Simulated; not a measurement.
**Question.** Each is relaxed and computed with PBE in a plane-wave PAW code. Which is the only one with a gap?
(A) TiAlMo2C2, P6_3/mmc (Mo on 4f, Ti on 2a, Al on 2b, C on 4f)
(B) AlP, P6_422 (Al on 3c, P on 3d)
(C) InP, P6_222 (In on 3c, P on 3d)
(D) BP, rock salt

**Answer.** B, AlP, P6_422 (Al on 3c, P on 3d). AlP: gap 0.95 eV (indirect); InP: metal; BP: metal; TiAlMo2C2: metal. Typed or built starts, not in the databases checked: AlP, P6_422 (Al on 3c, P on 3d); InP, P6_222 (In on 3c, P on 3d); BP, rock salt; TiAlMo2C2, P6_3/mmc (Mo on 4f, Ti on 2a, Al on 2b, C on 4f). Not the usual ambient phase: AlP, P6_422 (Al on 3c, P on 3d); InP, P6_222 (In on 3c, P on 3d); BP, rock salt. All cells were relaxed under the symmetry of their starts (and spin orders); stability against distortions was not tested throughout. Rows with no word on spin ran without spin polarisation. Scalar-relativistic: spin–orbit coupling is off unless named, which matters more the heavier the elements.

Potentials: the earlier of the program's two PAW sets.
